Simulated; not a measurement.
According to r²SCAN (plane waves, PAW), MgSe in the zinc blende structure (F-43m) relaxes to a = 5.947 Å. Mg has 4 nearest neighbours from 2.58 Å (tetrahedral); Se has 4 nearest neighbours from 2.58 Å (tetrahedral). Its formation energy from the elements is -1.47 eV/atom, with no fitted shifts.

It is gapped at this level: 3.33 eV (direct). The valence maximum lies at Γ and the conduction minimum at Γ. HSE06 on the same cell gives 3.62 eV. Gap from r²SCAN with spin–orbit coupling: 3.21 eV. Electrons at the band edge weigh 0.21 mₑ (isotropic).

An equation-of-state fit gives a bulk modulus of 496 kbar. Bader charges are Mg +1.65, Se -1.65 e.

The workflow started from a Materials Project entry (that database holds measured and hypothetical structures alike); the Crystallography Open Database copy checked does not list it. COD files the formula under space group No. 225, so this cell is another polymorph or a model. Its standing as an ambient phase is unchecked. Symmetry was held in the r²SCAN relaxation; whether a distortion lowers the energy is not shown. The references are the lowest solids computed at this level, not always the standard phases. Scalar-relativistic: spin–orbit coupling is off unless named, which matters more the heavier the elements.

Potentials: the later of the program's two PAW sets.
